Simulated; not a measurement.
TiSi (CsCl type), relaxed with LDA (plane waves, PAW): a = b = c = 3.0519 Å, α = β = γ = 90.00°.

| Item | Value |
|---|---|
| ΔH_f (eV/atom) | -0.35 |
| B₀ by P(V) fit (GPa) | 143 |

### Question
The same phase is relaxed and computed with PBE in the same code. What are the cell and these values now?

### Answer
a = b = c = 3.113 Å, α = β = γ = 90.00°.

- ΔH_f (eV/atom): -0.27
- B₀ by P(V) fit (GPa): 126

Constructed cells (a structure type filled with these elements, in neither database checked): TiSi, CsCl type. Unstable at this level: TiSi, CsCl type with LDA. All cells were relaxed under the symmetry of their starts (and spin orders); stability against distortions was not tested throughout. Rows with no word on spin ran without spin polarisation.

Potentials: the later of the program's two PAW sets.

The program is a plane-wave DFT code.

Formation energies count from the lowest solids of the elements computed at the same level, not from gases.
